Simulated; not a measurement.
# What DFT gives for TeBr2

```xyz
6
Lattice="6.8049 0.0000 0.0000 0.0000 7.1128 0.0000 0.0000 0.0000 4.4853" Properties=species:S:1:pos:R:3 pbc="T T T"
Te    0.0000    0.0000    0.0000
Te    3.4025    3.5564    2.2426
Br    1.7938    2.4305    0.0000
Br    5.0111    4.6824    0.0000
Br    5.1962    1.1260    2.2426
Br    1.6087    5.9869    2.2426
```

Level: r2SCAN, no spin polarisation; 500 eV; 4×4×6 Γ-centred mesh; cold occupations (width 0.0346 eV); the program, fixed geometry.

- Formation energy: 0.05 eV an atom against the elements' usual phases (free molecules for gases, crystals otherwise, with no correction for O₂ or N₂), too near zero to call. Relaxing would lower it.
- Contacts: Te–Br at 2.98 Å: least valence density 0.26 e/Å³ and ELF 0.37 there. These are pseudo-fields; inside the PAW spheres they differ from the all-electron ones.
- Forces: The largest is on Br3 (and as large on other atoms): 0.13 eV/Å, components (0.07, -0.11, 0.00). It makes 92° with the line to a nearest neighbour, Te2 at 2.98 Å.
- Stress: The pressure is -0.3 GPa (compression positive), so with the atoms held at these fractions the cell is close to zero pressure. The principal stresses -1.1, 0.1, 0.1 GPa differ, so its shape would change too.
- Charges: Bader charges in e: Te +0.67, Br -0.33. In the mean Te gives up most and Br takes most.
- At the Fermi level: It is a metal, with about 2.7 states/eV a cell as the mean within 0.25 eV of the Fermi level, mostly Te p (62 %) and Br p (34 %).

Origin: a known structure type with other elements, at an estimated volume, so it need not be a known compound. 

The run behind this (6 atoms in its input) needed 2.4 min (wall time) on one thread (processor not recorded). The program was a development build.
